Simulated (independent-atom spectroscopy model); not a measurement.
Simulated: angle-resolved photoelectron peak ratio of a uniform film on a substrate, with effective attenuation lengths from TPP-2M inelastic mean free paths (nominal band gaps) corrected for elastic scattering by the single-scattering albedo, Dirac-Hartree-Slater cross sections, magic-angle geometry in the dipole approximation. Angles are from the surface normal. Film PbS (7.52 g/cm³) on GaAs (5.32 g/cm³), photon energy 1486.7 eV, peaks Pb 4d5/2 (film) and Ga 2p3/2 (substrate).

Attenuation lengths: 1.82 nm for the film peak in the film, 0.857 nm for the substrate peak in the film and 0.826 nm in the substrate.

Question: The model is R = R∞·[1 − exp(−d/(L_f cos θ))]/exp(−d/(L_s cos θ)), with L_f and L_s the lengths of the film and substrate peaks in the film, and R∞ = 1.156 the ratio of the two bulk signals. How thick is the film?

```
emission angle (°)  film/substrate ratio
                 0                  6.87
                10                  7.17
                20                  8.20
                30                  10.5
                40                  15.5
                45                  20.5
                50                  29.2
                55                  46.2
```

Answer: d = 1.9 nm. At normal emission 1 − exp(−d/L_f) = 0.648 and exp(−d/L_s) = 0.109, which gives R ≈ 6.87.
